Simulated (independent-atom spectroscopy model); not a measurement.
Line intensities are computed for a thin foil, without absorption or detector efficiency. Only a fixed set of main lines is modelled (Kα, Kβ; from Sc Lℓ, Lη, Lα, Lβ1-4,6,15, Lγ1-3; from Gd Mα and Mβ, which are rough), and Siegbahn partners within 80 eV are merged at their weighted mean. Lines under 0.5 % are left out. Conditions: 200 keV beam, spectrum up to 10 keV.

Problem. Which composition gives this spectrum?

```tsv
energy (keV)	relative intensity
0.743	6.7
0.760	1.7
0.851	90.5
0.868	24.9
0.940	4.8
1.037	4.9
1.068	1.9
1.188	100.0
1.219	42.3
1.291	5.5
5.177	1.9
5.817	0.57
5.843	47.5
6.438	3.2
6.457	21.1
6.571	4.6
6.844	7.9
7.472	97.0
7.484	3.6
7.784	1.9
8.265	13.1
9.876	84.0
```

In this model the signal per atom, relative to the largest, is 0.970 for the peak at 7.472, 1.00 for the peak at 1.188, 0.950 for the peak at 5.843.

A. EuNi₉Ge₄
B. EuNi₂Ge₂
C. EuNiGe₂
D. EuNiGe₃

Solution. B. Assignments: 0.743 Ni Lℓ, 0.760 Ni Lη, 0.851 Ni Lα1,2, 0.868 Ni Lβ1, 0.940 Ni Lβ3,4, 1.037 Ge Lℓ, 1.068 Ge Lη, 1.188 Ge Lα1,2, 1.219 Ge Lβ1, 1.291 Ge Lβ3,4, 5.177 Eu Lℓ, 5.817 Eu Lη, 5.843 Eu Lα1,2, 6.438 Eu Lβ4, 6.457 Eu Lβ1, 6.571 Eu Lβ3, 6.844 Eu Lβ2,15, 7.472 Ni Kα1,2, 7.484 Eu Lγ1, 7.784 Eu Lγ2,3, 8.265 Ni Kβ1,3, 9.876 Ge Kα1,2. Intensity over signal per atom gives Ni 97.0/0.970 ≈ 100, Ge 100.0/1.00 ≈ 100, Eu 47.5/0.950 ≈ 50, in the ratio 2 : 2 : 1.
